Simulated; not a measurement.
The elements of this relaxed trial crystal are hidden behind letters.

```
lattice vectors (Å)
   4.4624    0.0000    0.0000
   0.0000    4.4624    0.0000
   0.0000    0.0000    5.2436
fractional positions
X 0.5000 0.5000 0.5893
X 0.5000 0.0000 0.3038
X 0.0000 0.5000 0.3038
Z 0.5000 0.5000 0.1157
Q 0.5000 0.0000 0.7706
Q 0.0000 0.5000 0.7706
```

Method: DFT PBE, scalar-relativistic, plane waves, PAW. Plane waves to 420 eV, an 8×8×8 mesh through Γ for the 6-atom cell and 0.10 eV Gaussian smearing; no spin polarisation.

- Space group: P4mm (No. 99)
- Conventional cell: a = 4.462 Å, c = 5.244 Å
- Volume per atom: 17.40 Å³
- Density: 9.07 g/cm³
- Formation energy: −0.10 eV/atom
- Gap on the 8×8×8 mesh of the 6-atom cell: 0 eV (a metal)

Energies are uncorrected and count from the elements' standard states at the same level.

Q: X is a p-block element of period 3, Z is a d-block element of period 5 and Q is a d-block element of period 6. Which elements are they?

A: X = Si, Z = Mo, Q = Pt, so the formula is Si3MoPt2. Density times volume gives a mean mass of 9.07 × 17.40/1.6605 = 95.0 u per atom, and this set has 95.1 u. Si on a site of symmetry 4mm has 4 Pt at 2.43 Å, 1 Mo at 2.48 Å, 4 Si at 2.69 Å and 1 Mo at 2.76 Å; around Mo lie 5 Si at 2.44–2.48 Å, 1 Si at 2.76 Å and 4 Pt at 2.87 Å; Pt is surrounded by 3 Si at 2.43–2.45 Å, 1 Si at 2.80 Å, 2 Mo at 2.87 Å and 4 Pt at 3.16 Å; 1 more site not described. Other sets within the hints have nearly the same mass, so mass alone doesn't settle it; this one was computed.

These runs have no spin–orbit coupling, which can matter for Pt. Symmetry constrained the relaxation, so the result can be a saddle point.

Wall time of the runs with 6 atoms in the input, where recorded: PBE single point (2 runs), 6.3 to 21 s each; PBE cell relaxation (2 runs), 77 s to 2.7 min each. They ran on one thread of Arm Neoverse V2. Launch command: `dft run input.yaml --threads 1 --pin off --max-ram 2560MiB --backend cpu --events-out ev --progress --plain --runs-dir out`. Each time covers all that its run computed. The hosts were shared with other jobs. The program was a development build.
